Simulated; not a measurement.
An input:

Input:
```yaml
crystal:
  lattice:
    - [2.6068285514, -4.1148446469, 0.0]
    - [2.6068285514, 4.1148446469, 0.0]
    - [0.0, 0.0, 3.9530669614]
  atoms:
    - { symbol: La, position: [0.0, 0.0, 0.0] }
    - { symbol: Si, position: [0.5, 0.5, 0.5] }
    - { symbol: Ni, position: [0.3423140659, 0.6576859341, 0.0] }
    - { symbol: Ni, position: [0.6576859341, 0.3423140659, 0.0] }
    - { symbol: Ni, position: [0.5, 0.0, 0.5] }
    - { symbol: Ni, position: [0.0, 0.5, 0.5] }
kpoints:
  mp_grid: { grid: [9, 9, 10] }
hamiltonian:
  xc: r2scan
  pseudopotentials: { kind: paw }
scf:
  occupations: { method: gaussian, width: 0.05 }
relax:
  f_tol: 0.01
  max_steps: 60
  cell: { stress_tol: 0.015 }
output: { eigenvalues: true }
```

Task: How many symmetry operations and irreducible k-points will the run report?

Result: 8 operations, 150 of 810 k-points.

Task: With a cutoff of 500 eV, how many plane waves at Γ?

Result: 2149.

It took around 8 core-minutes (rough) on shared server cores.

Space group Cmmm. The workflow started from a Materials Project entry (that database holds measured and hypothetical structures alike); the Crystallography Open Database copy checked does not list it. Its standing as an ambient phase is unchecked. The cell was relaxed with r²SCAN under the symmetry of its start; whether a distortion lowers the energy is not shown. No spin polarisation was allowed. Spin–orbit coupling is left out wherever it is not named.

Potentials: the later of the program's two PAW sets.

The program is a plane-wave DFT code.
